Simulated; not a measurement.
**Notes on CaH**

```
H Ca
1.0
     0.00000    2.73799    2.73799
     2.73799    0.00000    2.73799
     2.73799    2.73799    0.00000
H Ca
1 1
Direct
  0.00000 0.00000 0.00000
  0.50000 0.50000 0.50000
```

Level: PBE, no spin polarisation; 420 eV; 11×11×11 Γ-centred mesh; cold occupations (width 0.0361 eV); the program, fixed geometry.

Are the atoms at rest?

The forces vanish by the symmetry of the sites.

Give the Bader charges.

Bader charges in e: Ca +1.09, H -1.09. In the mean Ca gives up most and H takes most.

Is it stable against the elements?

-0.12 eV an atom against the elements' usual phases (free molecules for gases, crystals otherwise, with no correction for O₂ or N₂), so it is bound against them; other compounds may still compete. Relaxing would lower it.

Is there a gap?

It is a metal, with about 1.5 states/eV a cell as the mean within 0.25 eV of the Fermi level.

Is the cell too large or too small?

The pressure is -4.6 GPa (compression positive), so with the atoms held at these fractions the cell would first shrink.

Origin: a known structure type with other elements, at an estimated volume, so it need not be a known compound.

Timing: the run behind this (2 atoms in its input) took 6.4 s on one thread (processor not recorded). The program was a development build.
